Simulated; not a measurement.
## MoSi2-type RaMg₂

Computed with an electronic-structure code (plane waves, PAW, 600 eV cutoff): PBEsol, scalar-relativistic, no spin polarisation, Γ-centred 10×10×10 mesh, 0.05 eV Gaussian smearing; PAW files: the program's generated set soft_2.

```cif
data_structure
_symmetry_space_group_name_H-M 'I4/mmm'
_symmetry_Int_Tables_number 139
_cell_length_a 4.0705
_cell_length_b 4.0705
_cell_length_c 12.8545
_cell_angle_alpha 90.000
_cell_angle_beta 90.000
_cell_angle_gamma 90.000
_cell_volume 212.99
loop_
_atom_site_label
_atom_site_type_symbol
_atom_site_symmetry_multiplicity
_atom_site_Wyckoff_symbol
_atom_site_fract_x
_atom_site_fract_y
_atom_site_fract_z
_atom_site_occupancy
Ra1 Ra 2 a 0.00000 0.00000 0.00000 1
Mg1 Mg 4 e 0.00000 0.00000 0.30195 1
```

The cell came from substitution into a structure type; no database entry of this phase was matched, which doesn't show that none exists.

The cell above was scaled in volume, and shape and atoms were relaxed at each volume within its symmetry. Energies are counted from the cell above.

```tsv
V (Å³/atom)	ΔE (meV/atom)	P from the stress (GPa)
34.078	3.97	0.88
34.788	1.05	0.44
35.498	0.00	0.03
36.208	0.63	-0.34
36.918	2.80	-0.67
```

Question: Do the energies and the pressures agree? Compare −ΔE/ΔV between neighbouring points (1 meV/Å³ = 0.1602 GPa) with the mean of their pressures.

Answer: 
| interval (Å³/atom) | −ΔE/ΔV (GPa) | mean P (GPa) |
| --- | --- | --- |
| 34.08 to 34.79 | 0.7 | 0.7 |
| 34.79 to 35.50 | 0.2 | 0.2 |
| 35.50 to 36.21 | -0.1 | -0.2 |
| 36.21 to 36.92 | -0.5 | -0.5 |
They differ by 0.02 GPa at most.

Question: What do the two routes give for V0, B0 and B0′?

Answer: A third-order Birch–Murnaghan fit of the energies: V0 = 35.58 Å³/atom, B0 = 18.9 GPa, B0′ = 3.9. A polynomial of P in ln V, with B = −dP/d ln V at P = 0: V0 = 35.55 Å³/atom, B0 = 19.4 GPa, B0′ = 3.9.

B0·V0 = 18.9 GPa × 35.58 Å³ = 4.19 eV/atom sets the scale: near the minimum ΔE ≈ ½ B0 V0 x², with x = V/V0 − 1, and a pressure of 0.19 GPa squeezes the volume by about 1 %. At the ends of the curve: x = −4.2 % predicts 3.7 meV/atom and the run gives 4.0; x = +3.8 % predicts 3.0 meV/atom and the run gives 2.8. The lopsidedness is anharmonic: atoms resist being pushed together more than being pulled apart.

Scalar-relativistic only: spin–orbit splittings of the heavy atoms' levels are missing. The run is a metal.

Wall-clock times with 3 atoms in the input, where recorded: PBEsol fixed-volume relaxation (4 runs), 15 to 20 s each; PBEsol single point, 22 s. They ran on 4 threads (processor not recorded). This isn't a like-for-like benchmark. The program was a development build.
